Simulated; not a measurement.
Input file for the unnamed code:

Unnamed-code input:
```yaml
crystal:
  lattice:
    - [0.0, 3.2219053583, 3.2219053583]
    - [3.2219053583, 0.0, 3.2219053583]
    - [3.2219053583, 3.2219053583, 0.0]
  atoms:
    - { symbol: Te, position: [0.0, 0.0, 0.0] }
    - { symbol: Pb, position: [0.5, 0.5, 0.5] }
kpoints:
  mp_grid: { grid: [8, 8, 8] }
basis: { xc_grid: 2 }
hamiltonian:
  xc: pbesol
  pseudopotentials: { kind: paw }
scf:
  occupations: { method: gaussian, width: 0.01 }
relax:
  f_tol: 0.002
  max_steps: 60
  cell: { stress_tol: 0.008 }
output: { eigenvalues: true }
```

Output (shortened):

```
Relaxation: its limit of steps is 60 (relax.max_steps)
Pseudopotentials: kind: paw
Pseudopotential: Te, paw, valence charge 16
Pseudopotential: Pb, paw, valence charge 14
Functional definition: PBEsol
Crystal: 2 atoms, lattice volume = 66.891 Å³
Basis set: ecut = 420 eV, 1291 PW (Γ), exchange–correlation on 64×64×64 points (8 copies of the dense FFT grid, shifted against one another)
Bands: 19, of which v1, the nominal top of the filled ones, is band 15 counted from 1 (14 counted from 0)
Symmetry: 48 space group operations
Space group: Fm-3m (ITA 225), of the structure as read, at distance tolerance 4.1e-5 Å
k-points: 29 of 512
PAW frozen core: Te, regenerated for the run's functional, and the local potential with it
PAW frozen core: Pb, regenerated for the run's functional, and the local potential with it
Initial wavefunctions: pseudopotential atomic-orbital guess
Eigensolver: davidson
Functional: x = pbesol(κ = 0.804, μ = 0.12345679012345678), c = pbesol(β = 0.046)
SCF iter   1: F=—  HF=-18657.193375 eV  |F-HF|=—  |Δ(HF+E_count)|=         —  Δρ=2.12e-3  dr2=4.90e-3  ethr=1.77e-3  ⟨swp⟩=6.9  Hψ=2928  notcnv=0
all-band conjugate gradients solve this SCF's bands
preconditioner: auto → none
SCF iter   2: F=—  HF=-18657.189806 eV  |F-HF|=—  |Δ(HF+E_count)|=   3.57e-3  Δρ=8.55e-4  dr2=5.11e-4  ethr=1.63e-5  ⟨swp⟩=3.3  Hψ=1384  notcnv=0
SCF iter   3: F=—  HF=-18657.189718 eV  |F-HF|=—  |Δ(HF+E_count)|=   8.80e-5  Δρ=3.02e-4  dr2=5.22e-5  ethr=1.70e-6  ⟨swp⟩=2.1  Hψ=963  notcnv=0
SCF iter   4: F=—  HF=-18657.189733 eV  |F-HF|=—  |Δ(HF+E_count)|=   1.45e-5  Δρ=1.35e-4  dr2=9.34e-6  ethr=1.74e-7  ⟨swp⟩=1.4  Hψ=565  notcnv=0
SCF iter   5: F=—  HF=-18657.189737 eV  |F-HF|=—  |Δ(HF+E_count)|=   4.33e-6  Δρ=2.10e-5  dr2=2.26e-7  ethr=3.11e-8  ⟨swp⟩=2.0  Hψ=644  notcnv=0
SCF iter   6: F=-18657.189737 eV  HF=-18657.189737 eV  |F-HF|=6.58e-10  |Δ(HF+E_count)|=   7.92e-8  Δρ=1.71e-6  dr2=1.24e-9  ethr=3.33e-10  ⟨swp⟩=5.8  Hψ=2393  notcnv=0
SCF 1 converged in 6 iterations: F = -18657.189737 eV  dr2 = 1.24e-9
relax step   1: F+E_penalty+E_count = -18657.18973728 eV  Δ(F+E_penalty+E_count) = +0.000e0 eV  max|allowed force component| = 0.0 eV/Å  Δτ_max = 0.0000 Å  P = -0.016 GPa  Ω = 66.891 Å³  (6 SCF iters, dr2 threshold 1.00e-7 eV, accepted)
density extrapolation: transplant  |δρ|_rms = 1.260e-2 e/Å³  SAD shift = 4.064e-4 e/Å³
Crystal: 2 atoms, lattice volume = 66.858 Å³
Initial density: handed on by an earlier stage of this run
Initial wavefunctions: those handed on with the density
iter 1 solved again at ethr=1.23e-9 eV; its pass at ethr=3.10e-3 eV (dr2=3.69e-7 eV) is discarded
SCF iter   1: F=—  HF=-18657.189742 eV  |F-HF|=—  |Δ(HF+E_count)|=         —  Δρ=7.79e-6  dr2=4.73e-8  ethr=1.23e-9  ⟨swp⟩=3.0  Hψ=3521  notcnv=0
preconditioner: auto → none
SCF iter   2: F=—  HF=-18657.189743 eV  |F-HF|=—  |Δ(HF+E_count)|=   7.88e-7  Δρ=3.53e-6  dr2=9.34e-9  ethr=1.58e-10  ⟨swp⟩=1.6  Hψ=579  notcnv=0
SCF iter   3: F=—  HF=-18657.189743 eV  |F-HF|=—  |Δ(HF+E_count)|=   1.09e-9  Δρ=1.30e-6  dr2=2.17e-9  ethr=3.11e-11  ⟨swp⟩=2.6  Hψ=865  notcnv=0
SCF iter   4: F=-18657.189743 eV  HF=-18657.189743 eV  |F-HF|=3.64e-12  |Δ(HF+E_count)|=  6.11e-10  Δρ=2.66e-7  dr2=2.53e-11  ethr=2.23e-12  ⟨swp⟩=5.0  Hψ=1924  notcnv=0
SCF 2 converged in 4 iterations: F = -18657.189743 eV  dr2 = 2.53e-11
relax step   2: F+E_penalty+E_count = -18657.18974287 eV  Δ(F+E_penalty+E_count) = -5.593e-6 eV  max|allowed force component| = 0.0 eV/Å  Δτ_max = 0.0000 Å  P = +0.006 GPa  Ω = 66.858 Å³  energy of the carried Pulay correction = +4.494e-6 eV  (4 SCF iters, dr2 threshold 6.70e-10 eV, accepted)
Crystal: 2 atoms, lattice volume = 66.858 Å³
Initial wavefunctions: pseudopotential atomic-orbital guess (no wavefunctions were taken with the density)
iter 1 solved again at ethr=2.16e-7 eV; its pass at ethr=3.10e-3 eV (dr2=6.47e-5 eV) is discarded
SCF iter   1: F=—  HF=-18657.189735 eV  |F-HF|=—  |Δ(HF+E_count)|=         —  Δρ=1.27e-6  dr2=3.46e-10  ethr=2.16e-7  ⟨swp⟩=3.6  Hψ=4467  notcnv=0
preconditioner: auto → none
SCF iter   2: F=—  HF=-18657.189735 eV  |F-HF|=—  |Δ(HF+E_count)|=   1.12e-7  Δρ=8.87e-7  dr2=2.80e-10  ethr=1.15e-12  ⟨swp⟩=4.8  Hψ=1740  notcnv=0
SCF iter   3: F=—  HF=-18657.189735 eV  |F-HF|=—  |Δ(HF+E_count)|=  9.46e-11  Δρ=5.47e-7  dr2=7.98e-11  ethr=9.32e-13 (applied; sched 1.00e-12)  ⟨swp⟩=2.2  Hψ=986  notcnv=0
SCF iter   4: F=—  HF=-18657.189735 eV  |F-HF|=—  |Δ(HF+E_count)|=  3.27e-11  Δρ=1.31e-7  dr2=3.15e-11  ethr=2.66e-13 (applied; sched 1.00e-12)  ⟨swp⟩=2.0  Hψ=834  notcnv=0
SCF iter   5: F=-18657.189735 eV  HF=-18657.189735 eV  |F-HF|=7.28e-12  |Δ(HF+E_count)|=  3.64e-12  Δρ=2.67e-8  dr2=2.26e-13  ethr=1.00e-12  ⟨swp⟩=5.0  Hψ=2802  notcnv=0
SCF 3 converged in 5 iterations: F = -18657.189735 eV  dr2 = 2.26e-13
relax step   3: F+E_penalty+E_count = -18657.18973483 eV  Δ(F+E_penalty+E_count) = +8.043e-6 eV  max|allowed force component| = 0.0 eV/Å  Δτ_max = 0.0000 Å  P = +0.006 GPa  Ω = 66.858 Å³  stress off target by 5.54e-3 GPa  SCF on the basis re-selected at this cell (its energy is not comparable with the rows above)  (5 SCF iters)
basis re-selected at this cell: Δ(F+E_penalty+E_count) = +8.043e-6 eV, ΔP =  0.000 GPa vs the last step
the relaxation is at rest under the 48 symmetry operations that the run kept from its start: a minimum is not shown …
SCF converged after 5 iterations
Stability not checked (too_few_readings)
Free energy (F): -18657.189735 eV
Harris-Foulkes:  -18657.189735 eV  (|F-HF|=7.28e-12)
Internal energy: -18657.189735 eV  (E = F + TS)
E sigma→0 (E₀):  -18657.189735 eV
Fermi energy:    9.003101 eV
--- Per-component energies (eV) ---
  E_band       = -316.757202
  E_kinetic    = 468.859859
  E_local      = -2375.705051  (includes V_loc(G=0)·N_el)
  E_nonlocal   = 44.297449
  E_hartree    = 1248.285653
  E_xc         = -342.871200
  E_vxc        = -237.423609  (∫ρ·V_xc dr)
  E_paw        = -14839.055344  (= ΣΔE_a)
  E_vpaw       = -713.356987  (= ΣTr[D̂ρ^β])
  E_aug_tail   = -0.000162  (compensation charges beyond the density's cutoff)
  E_ewald      = -2861.437869
  E_core_change = 0.436932  (= ΣΔE_core)
  E_smearing   =  0.000000  (= −TS)
  E_closure    = 0.000000  (closes the sum)
  Σ components = -18657.189735   (vs F -18657.189735, Δ=0.00e0)
  [band-id]    e_kinetic+e_local+e_nonlocal+2·e_hartree+e_vxc+e_vpaw+e_augmentation_tail = -316.757196   (vs E_band -316.757202, Δ=5.87e-6)
--- Forces (eV/Å), atoms counted from 1 ---
  atom   1  Te     0.00000000     0.00000000     0.00000000
  atom   2  Pb     0.00000000     0.00000000     0.00000000
  max |Σ_I F_I| component: 0.0 eV/Å
--- Stress (GPa, compression-positive) ---
        0.005543       0.000000       0.000000
        0.000000       0.005543       0.000000
        0.000000       0.000000       0.005543
  P = ⅓ Tr σ = 0.0055 GPa (0.055 kbar)
  The stress holds the Pulay correction. Without it, at fixed plane waves, as pw.x and ABINIT print it: P = -0.0165 GPa
  The stress includes an estimate of the error left by incomplete SCF convergence (largest component  0.0000 GPa; it does not cover the PAW one-centre terms).
--- Band table (eV; the first three rows and the last of 29) ---
  k-point 0: bands = ["-27.4623", "-27.4623", "-27.4562", "-27.4562", "-27.4562", "-7.9820", "-7.9820", "-7.9708", "-7.9708", "-7.9708", "-3.4352", "3.0870", "7.3065", "7.3065", "7.3065", "12.7442", "12.7442", "12.7442", "14.4371"]
  k-point 1: bands = ["-27.4623", "-27.4623", "-27.4562", "-27.4562", "-27.4562", "-7.9840", "-7.9840", "-7.9704", "-7.9685", "-7.9685", "-3.2995", "2.6392", "7.3465", "7.3465", "7.5561", "11.9447", "12.1407", "12.1407", "14.2387"]
  k-point 2: bands = ["-27.4622", "-27.4622", "-27.4561", "-27.4560", "-27.4560", "-7.9900", "-7.9900", "-7.9696", "-7.9622", "-7.9622", "-2.9090", "1.6400", "7.4717", "7.4717", "8.0098", "10.7461", "11.1005", "11.1005", "14.5425"]
  k-point 28: bands = ["-27.4624", "-27.4620", "-27.4559", "-27.4559", "-27.4553", "-8.0301", "-7.9846", "-7.9631", "-7.9631", "-7.9434", "-1.5590", "0.6602", "4.8116", "4.8116", "8.3196", "10.3078", "13.8567", "13.8567", "15.5182"]
  band table: 19 of 19 bands, residual norms ≤ 1.0e-3 eV
--- Relaxed structure (2 steps of the walk, 2 accepted, 1 SCFs on fresh bases) ---
  F+E_penalty+E_count = -18657.18973483 eV   max|allowed force component| = 0.0 eV/Å   (the final SCF, on the basis selected at the relaxed cell)
to start a new deck from the relaxed geometry:
  cell:  # Å, volume = 66.8585 Å³
    - [0.0, 3.2213810824960656, 3.2213810824960656]
    - [3.2213810824960656, 0.0, 3.2213810824960656]
    - [3.2213810824960656, 3.2213810824960656, 0.0]
  atoms:
    - { symbol: Te, position: [0.0, 0.0, 0.0] }
    - { symbol: Pb, position: [0.5, 0.5, 0.5] }
```

Cost: around 10 core-seconds (rough) on shared cores.

Symmetry was held in the PBEsol relaxation. Scalar-relativistic: spin–orbit coupling is off unless named, which matters more the heavier the elements.

Potentials: the later of the program's two PAW sets.

The unnamed code is a plane-wave DFT program.
